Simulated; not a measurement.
In the unnamed program at the r²SCAN level (PAW), ZrO2 in the orthorhombic phase (Pca2_1; Zr on 4a, O on 4a, O on 4a) relaxes to a = 5.287 Å, b = 5.072 Å, c = 5.098 Å. One of the two O sites has 3 nearest neighbours from 2.04 Å (trigonal planar). Its formation energy from the elements is -3.70 eV/atom, with no fitted shifts.

It is gapped at this level: 4.40 eV (indirect). HSE06 on the same cell gives 5.51 eV. Gap from r²SCAN with spin–orbit coupling: 4.39 eV. Electrons at the band edge weigh 1.2, 2.3, 3.7 mₑ (principal values). The hole mass is 1.0, 2.0, 14 mₑ (principal values).

The elastic constants imply a Debye temperature near 622 K. Born charges are Zr +5.38, O -2.73 to -2.65 e. Without the LO–TO term the highest mode at Γ lies at 724 cm⁻¹. Bader charges are Zr +2.69, O -1.35 to -1.34 e.

The r²SCAN relaxation kept the symmetry of its start. The run is not spin-polarised. The references are the lowest solids computed at this level, not always the standard phases (solids in place of the gases). Spin–orbit coupling is left out wherever it is not named.

Potentials: the earlier of the program's two PAW sets. The files were generated under PBE; for other functionals the program regenerates the frozen cores, and for LDA and PBEsol the local potential too.
